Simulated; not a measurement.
# Notes on a calculation: PaTe in the wurtzite structure

Level of theory: DFT, PBE+U (U_eff = 3 eV on Pa 5f), scalar-relativistic, collinear spin; plane waves to 420 eV with PAW datasets, 8×8×4 k-mesh, Gaussian smearing of 0.05 eV; PAW files: the program's generated set soft_2.

This is a trial structure: such lanthanide and actinide compounds mostly take the rock-salt structure.

The first cell:

```cif
data_structure
_symmetry_space_group_name_H-M 'P 1'
_symmetry_Int_Tables_number 1
_cell_length_a 4.9324
_cell_length_b 4.9324
_cell_length_c 8.0782
_cell_angle_alpha 90.000
_cell_angle_beta 90.000
_cell_angle_gamma 120.000
_cell_volume 170.20
loop_
_atom_site_label
_atom_site_type_symbol
_atom_site_fract_x
_atom_site_fract_y
_atom_site_fract_z
_atom_site_occupancy
Pa1 Pa 0.66667 0.33333 0.00000 1
Pa2 Pa 0.33333 0.66667 0.50000 1
Te1 Te 0.66667 0.33333 0.62520 1
Te2 Te 0.33333 0.66667 0.12520 1
```

Moments typed, the run going on from the state of an earlier one (μB, in the order of the atoms): 2.0, 2.0, 0.0, 0.0.

The runs in order:

```
run  level  k-mesh                                   kind  V (Å³/atom)  P (GPa)  E − E(final) (meV/atom)  gap on the mesh (eV)  largest moment (μB)
  1  PBE+U   4×4×4                             fixed cell        42.55      3.6                        –                 metal                 1.83
  2  PBE+U   4×4×4  shape and atoms relaxed, volume fixed        42.55      0.1                        –                 metal                 1.93
  3  PBE+U   4×4×4  shape and atoms relaxed, volume fixed        42.58      0.0                        –                 metal                 1.94
  4  PBE+U   8×8×4  shape and atoms relaxed, volume fixed        42.58     -0.1                      0.0                 metal                 1.93
```

At this volume the pressure is -0.07 GPa.

The final structure (symmetry read at 0.01 Å). The structure is hexagonal, space group P6_3mc (No. 186). Conventional cell: a = 4.471 Å, b = 4.471 Å, c = 9.839 Å, α = 90.00°, β = 90.00°, γ = 120.00°. Pa (site symmetry 3m) is surrounded by 4 Te at 3.13 to 3.14 Å. Around Te (site symmetry 3m) lie 4 Pa at 3.13 to 3.14 Å. (Neighbours are counted to 15 % beyond the shortest distance.)

- Of 5 converged starts of the open shells, 1 reached the lowest state found; the highest ended 111 meV/atom above it.
- Among 5 magnetic starts the lowest energy, to 0.5 meV/atom, came from: ferromagnetic. The next state (small parallel starting moments) lies 10.2 meV/atom higher.
- At the final geometry the gap, band path included, is zero (metallic) and the site spin moments are Pa 1.93 μB.
- The runs in the table took roughly 4 core-minutes.

With a Hubbard U or exact exchange the result depends on the state in which the open shell ends, and a lower one can't be excluded. No spin–orbit coupling, a notable omission for heavy elements. Site moments are of spin, integrated over atomic spheres. A U this large suits insulating oxides and halides; in metallic or weakly ionic compounds it tends to overlocalise the f shell and to swell the cell, often by several per cent. Moments, order and f weight that it makes in a metal aren't predictions.
